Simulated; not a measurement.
This run works on a generated trial structure, not on a known crystal.

Input and command of a plane-wave DFT calculation:

```yaml
crystal:
  lattice:
    - [3.88838224, 0.0, 0.0]
    - [-1.94419112, 3.3674378, 0.0]
    - [0.0, 0.0, 5.38931429]
  atoms:
    - { symbol: Ga, position: [0.0, 0.0, 0.31688492] }
    - { symbol: Ga, position: [0.0, 0.0, 0.68311508] }
    - { symbol: Ga, position: [0.0, 0.0, 0.0] }
    - { symbol: Cu, position: [0.66666667, 0.33333333, 0.0] }
basis:
  ecutwfc: 420
kpoints:
  mp_grid: { grid: [6, 6, 4] }
hamiltonian:
  xc: pbe
scf:
  occupations: { method: gaussian, width: 0.2 }
  lower_state_search: "off"
output:
  forces: true
  stress: true
  eigenvalues: true
relax:
  adjacent_minimum: "off"
  f_tol: 0.08
  max_steps: 16
  cell: { stress_tol: 0.8 }
```

```bash
dft run input.yaml --threads 1 --pin off --max-ram 2560MiB --backend cpu --events-out ev --progress --plain --runs-dir out
```

Processor: Intel(R) Xeon(R) Platinum 8259CL CPU @ 2.50GHz (Skylake/Cascade Lake), 1 thread, on a host shared with other jobs.

Estimate time, memory and problem size.

About 95 s, peak memory 0.45 GiB. It solves 35 bands at 21 k points (after reduction by symmetry) with about 2077 plane waves (on the last cell), in 108 SCF iterations over 15 ionic steps.
